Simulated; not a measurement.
Input:

Input:
```yaml
crystal:
  lattice:
    - [3.9030640363, 0.0, 0.0]
    - [-1.9515320182, 3.3801526081, 0.0]
    - [0.0, 0.0, 6.2402389416]
  atoms:
    - { symbol: Li, position: [0.6666666667, 0.3333333333, 0.8780968323] }
    - { symbol: Li, position: [0.3333333333, 0.6666666667, 0.3780968323] }
    - { symbol: Cl, position: [0.6666666667, 0.3333333333, 0.4969031677] }
    - { symbol: Cl, position: [0.3333333333, 0.6666666667, 0.9969031677] }
kpoints:
  mp_grid: { grid: [6, 6, 4] }
  band_path:
    path:
      - [[0.0, 0.0, 0.0], [0.5, 0.0, 0.0], [0.3333333333, 0.3333333333, 0.0], [0.0, 0.0, 0.0], [0.0, 0.0, 0.5], [0.5, 0.0, 0.5], [0.3333333333, 0.3333333333, 0.5], [0.0, 0.0, 0.5]]  # Γ-M-K-Γ-A-L-H-A
      - [[0.5, 0.0, 0.5], [0.5, 0.0, 0.0]]  # L-M
      - [[0.3333333333, 0.3333333333, 0.5], [0.3333333333, 0.3333333333, 0.0]]  # H-K
    npoints: 3
hamiltonian:
  xc: hse06
  pseudopotentials: { kind: paw }
scf:
  n_extra_bands: 8
  occupations: { method: fixed }
checkpoint: { write: static.run }
output:
  forces: true
  stress: true
  eigenvalues: true
  dos:
    e_range: [-15.0, 12.0]
    de: 0.05
    projected: { site_lists: { cell: [Cl, Li] } }
```

Output (shortened):

```
WARN output.stress: scf.convergence.dr2_threshold = 1e-7 eV (the SCF's general default) is looser than the 4e-10 eV advised for a printed stress (1e-10 eV for …
WARN output.stress: scf.exx.energy_threshold = 1e-6 eV is looser than the 4e-8 eV advised for a stress under a hybrid functional (1e-8 eV for each atom of the …
Pseudopotential: Li, paw, valence charge 3
Pseudopotential: Cl, paw, valence charge 7
Functional definition: HSE06
davidson cushion auto → on  (no smearing: the cushion is to keep the highest requested band from converging to the state above it …
Crystal: 4 atoms, lattice volume = 82.327 Å³
Basis set: ecut = 420 eV, 1641 PW (Γ), exchange–correlation on 54×54×90 points (8 copies of the dense FFT grid, shifted against one another)
Bands: 18, of which v1, the nominal top of the filled ones, is band 10 counted from 1 (9 counted from 0)
Symmetry: 12 space group operations
Space group: P63mc (ITA 186), of the structure as read, at distance tolerance 4.4e-5 Å
k-points: 21 of 144 (time reversal used)
SCF iter   1: F=—  HF=-2575.765937 eV  |F-HF|=—  |Δ(HF+E_count)|=         —  Δρ=6.25e-4  dr2=4.02e-4  ethr=1.77e-3  ⟨swp⟩=2.0  Hψ=2890  notcnv=0
preconditioner: auto → none
iter 2 solved again at ethr=3.92e-8 eV; its pass at ethr=2.01e-6 eV (dr2=7.85e-6 eV) is discarded
SCF iter   2: F=-2575.765720 eV  HF=-2575.765725 eV  |F-HF|=4.63e-6  |Δ(HF+E_count)|=   2.12e-4  Δρ=1.24e-4  dr2=7.86e-6  ethr=3.92e-8  ⟨swp⟩=3.0  Hψ=2159  notcnv=0
SCF 1 stopped early in 2 iterations: F = -2575.765720 eV  dr2 = 7.86e-6
Crystal: 4 atoms, lattice volume = 82.327 Å³
Exchange kernel: α = 0.2500, screened, ω = 0.2079 Å⁻¹, Wigner–Seitz truncation, v(0) = 1046.6864 eV·Å³, q-mesh 6×6×4, nearest image of the exchange supercell L …
Frozen-core exchange: fock
SCF iter   1: F=—  HF=-2577.470343 eV  |F-HF|=—  |Δ(HF+E_count)|=         —  Δρ=2.73e-3  dr2=3.54e-3  ethr=3.93e-7  ⟨swp⟩=8.0  Hψ=2173  notcnv=0
preconditioner: auto → none
SCF iter   2: F=—  HF=-2577.469329 eV  |F-HF|=—  |Δ(HF+E_count)|=   1.01e-3  Δρ=1.27e-3  dr2=1.00e-3  ethr=3.93e-7  ⟨swp⟩=3.0  Hψ=1219  notcnv=0
SCF iter   3: F=—  HF=-2577.469100 eV  |F-HF|=—  |Δ(HF+E_count)|=   2.29e-4  Δρ=5.31e-5  dr2=1.84e-4  ethr=3.93e-7  ⟨swp⟩=3.0  Hψ=1218  notcnv=0
SCF iter   4: F=—  HF=-2577.471104 eV  |F-HF|=—  |Δ(HF+E_count)|=   2.00e-3  Δρ=1.84e-4  dr2=2.48e-5  ethr=1.94e-8  ⟨swp⟩=5.6  Hψ=1708  notcnv=0  defer=1
SCF iter   5: F=—  HF=-2577.471100 eV  |F-HF|=—  |Δ(HF+E_count)|=   4.66e-6  Δρ=3.14e-5  dr2=1.48e-6  ethr=1.94e-8  ⟨swp⟩=3.0  Hψ=1218  notcnv=0
SCF iter   6: F=-2577.471113 eV  HF=-2577.471114 eV  |F-HF|=2.87e-7  |Δ(HF+E_count)|=   1.40e-5  Δρ=1.55e-5  dr2=1.72e-7  ethr=1.24e-9  ⟨swp⟩=4.8  Hψ=1498  notcnv=0
SCF 2 stopped early in 6 iterations: F = -2577.471113 eV  dr2 = 1.72e-7
  Residual-converged pass: ⟨swp⟩=2.5  Hψ=658  notcnv=0  max |occ|·‖R‖ = 6.6e-6 eV (tolerance 6.7e-6 eV)  dr2=1.72e-7  dr2_onsite=3.20e-8  max |Δocc| = 0.0e0
hybrid outer 1: dexx = +2.219e-3 eV, tail = 4.97e-6 eV
Crystal: 4 atoms, lattice volume = 82.327 Å³
Exchange kernel: α = 0.2500, screened, ω = 0.2079 Å⁻¹, Wigner–Seitz truncation, v(0) = 1046.6864 eV·Å³, q-mesh 6×6×4, nearest image of the exchange supercell L …
Frozen-core exchange: fock
SCF iter   1: F=—  HF=-2577.471128 eV  |F-HF|=—  |Δ(HF+E_count)|=         —  Δρ=1.56e-5  dr2=1.08e-7  ethr=1.24e-7  ⟨swp⟩=2.6  Hψ=868  notcnv=0
preconditioner: auto → none
SCF iter   2: F=—  HF=-2577.471128 eV  |F-HF|=—  |Δ(HF+E_count)|=   1.75e-7  Δρ=5.86e-6  dr2=1.11e-8  ethr=4.67e-10  ⟨swp⟩=4.1  Hψ=1404  notcnv=0
SCF iter   3: F=—  HF=-2577.471128 eV  |F-HF|=—  |Δ(HF+E_count)|=   1.37e-9  Δρ=2.28e-6  dr2=1.89e-9  ethr=4.50e-11  ⟨swp⟩=3.0  Hψ=1004  notcnv=0
SCF iter   4: F=-2577.471128 eV  HF=-2577.471128 eV  |F-HF|=1.49e-10  |Δ(HF+E_count)|=   1.07e-8  Δρ=5.97e-7  dr2=3.38e-10  ethr=5.08e-12  ⟨swp⟩=4.7  Hψ=1329  notcnv=0  defer=1
SCF 3 converged in 4 iterations: F = -2577.471128 eV  dr2 = 3.38e-10
  Residual-converged pass: ⟨swp⟩=2.4  Hψ=679  notcnv=0  max |occ|·‖R‖ = 6.2e-7 eV (tolerance 6.3e-7 eV)  dr2=3.38e-10  dr2_onsite=6.48e-12  max |Δocc| = 0.0e0
hybrid outer 2: dexx = +3.595e-8 eV, tail = 1.97e-9 eV, Δε = 1.03e-3 eV (about 2.25e-5 eV left of the loop's levels), ΔF = 1.26e-5 eV/Å (tail 6.39e-5)
NSCF: frozen V_eff on 30 k-points
hybrid SCF converged: 2 outer / 10 inner (+2 warm-up), last move |dexx| = 3.60e-8 eV, tail = 1.97e-9 eV
Stability not checked (fock_operator)
Free energy (F): -2577.471128 eV
Frozen-core exchange: fock
Harris-Foulkes:  -2577.471128 eV  (|F-HF|=1.49e-10)
Internal energy: -2577.471128 eV  (E = F + TS)
E sigma→0 (E₀):  -2577.471128 eV
Fermi energy:    -1.203319 eV
--- Per-component energies (eV) ---
  E_band       = -273.214251
  E_kinetic    = 367.543874
  E_local      = -797.273535  (includes V_loc(G=0)·N_el)
  E_nonlocal   = -9.656209
  E_hartree    = 247.924594
  E_xc         = -190.787523
  E_vxc        = -218.483038  (∫ρ·V_xc dr)
  E_exx        = -53.733581  (= α·E_x^exact, valence–valence)
  E_paw        = -1355.177214  (= ΣΔE_a)
  E_vpaw       = -3.727949  (= ΣTr[D̂ρ^β])
  E_aug_tail   = 0.000211  (compensation charges beyond the density's cutoff)
  E_ewald      = -786.089445
  E_core_change = -0.222300  (= ΣΔE_core)
  E_smearing   =  0.000000  (= −TS)
  E_closure    =  0.000000  (closes the sum)
  Σ components = -2577.471128   (vs F -2577.471128, Δ=-4.55e-13)
  [band-id]    e_kinetic+e_local+e_nonlocal+2·e_hartree+e_vxc+2·e_exx+e_vpaw+e_augmentation_tail = -273.214621   (vs E_band -273.214251, Δ=-3.70e-4)
--- Forces (eV/Å), atoms counted from 1 ---
  atom   1  Li     0.00000000     0.00000000    -0.00063325
  atom   2  Li     0.00000000     0.00000000    -0.00063325
  atom   3  Cl     0.00000000     0.00000000     0.00066971
  atom   4  Cl     0.00000000     0.00000000     0.00066971
  max |Σ_I F_I| component: 7.29e-5 eV/Å
--- Stress (GPa, compression-positive) ---
        0.002810       0.000000       0.000000
        0.000000       0.002810       0.000000
        0.000000       0.000000       0.014854
  P = ⅓ Tr σ = 0.0068 GPa (0.068 kbar)
--- Band table (eV; the first three rows and the last of 21) ---
  k-point 0: bands = ["-46.8080", "-46.8060", "-15.1841", "-14.8339", "-3.4404", "-1.6458", "-1.6458", "-1.2907", "-1.2907", "-1.2033", "6.1241", "8.4239", "10.2444", "10.2444", "10.7934", "11.2346", "11.2346", "11.3234"]
  k-point 1: bands = ["-46.8077", "-46.8063", "-15.1362", "-14.8889", "-3.1597", "-1.5974", "-1.5955", "-1.5955", "-1.3445", "-1.3445", "6.5594", "8.2049", "10.2513", "10.2513", "10.6328", "10.9233", "10.9233", "10.9514"]
  k-point 2: bands = ["-46.8070", "-46.8070", "-15.0160", "-15.0160", "-2.4315", "-2.4315", "-1.4717", "-1.4717", "-1.4717", "-1.4717", "7.4839", "7.4839", "10.4574", "10.4574", "10.4574", "10.4574", "10.5558", "10.5558"]
  k-point 20: bands = ["-46.8058", "-46.8058", "-14.7915", "-14.7915", "-2.8566", "-2.8566", "-2.7332", "-2.7332", "-1.6541", "-1.6541", "8.9221", "8.9221", "9.0492", "9.0492", "12.0660", "12.0660", "12.6611", "12.6611"]
```

Cost: about 7 core-minutes (a rough figure) on shared cores.

Space group P6_3mc (wurtzite). The workflow started from a Materials Project entry (that database holds measured and hypothetical structures alike); the Crystallography Open Database copy checked does not list it. It is not the phase usual at ambient conditions (space group No. 225). The cell was relaxed with HSE06 under the symmetry of its start; its stability against distortions is not shown here.

Potentials: the later of the program's two PAW sets.

The program is a plane-wave DFT code.
